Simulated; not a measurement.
Task: Li (9R (Sm type), R-3m) is relaxed with LDA (plane waves, PAW). What lattice parameters of the conventional cell result?

Result: a = 2.993 Å, c = 21.983 Å.

Task: Give the free coordinates with the occupied sites.

Result: In one choice of origin and axes:

```csv
atom,site,symmetry,x,y,z
Li,6c,3m,0.0000,0.0000,0.2222
Li,3a,-3m,0.0000,0.0000,0.0000
```

The first step of the workflow began from a Materials Project structure, measured or hypothetical; the Crystallography Open Database files this formula in space group No. 166, but the cells were not matched. It is not the phase usual at ambient conditions (space group No. 229). The cell was relaxed with LDA under the symmetry of its start; of distortions, only those at the zone centre were tested. Axis ratios of metals converge slowly with the k-mesh, so a and c are less sure than the volume.

Potentials: the later of the program's two PAW sets.
